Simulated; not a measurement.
LaN:
```xyz
2
Lattice="0.0000 2.6525 2.6525 2.6525 0.0000 2.6525 2.6525 2.6525 0.0000" Properties=species:S:1:pos:R:3 pbc="T T T"
La     0.0000     0.0000     0.0000
N      2.6525     2.6525     2.6525
```

Relaxed with r²SCAN. Special points in fractions of this cell's reciprocal vectors: Γ (0.000, 0.000, 0.000); X (0.500, 0.000, 0.500); U (0.625, 0.250, 0.625); K (0.375, 0.375, 0.750); L (0.500, 0.500, 0.500); W (0.500, 0.250, 0.750).

Problem. List the band energies nearest the valence-band maximum at these points for the unnamed program at the r²SCAN with spin–orbit coupling level (PAW).

Solution. In eV from the valence-band maximum; about four levels below and three above (degenerate sets whole), none deeper than 8.9 eV; points with the same levels are listed once.

```tsv
k	below	above
Γ	-0.54 -0.54 -0.54 -0.54	2.92 2.92 2.92 2.92
X	-0.19 -0.19 0.00 0.00	0.11 0.11 4.02 4.02
U	-1.17 -1.17 -0.37 -0.37	1.83 1.83 3.85 3.85
L	-2.25 -2.25 -2.23 -2.23	3.65 3.65 3.91 3.91
W	-0.69 -0.69 -0.39 -0.39	2.82 2.82 2.83 2.83
```

Space group Fm-3m (rock salt). The start of the workflow was typed in or built on a structure type; the Crystallography Open Database files this formula in space group No. 225, but the cells were not matched. Its standing as an ambient phase is unchecked. The r²SCAN relaxation kept the symmetry of its start; its stability against distortions is not shown here.

Potentials: the earlier of the program's two PAW sets.
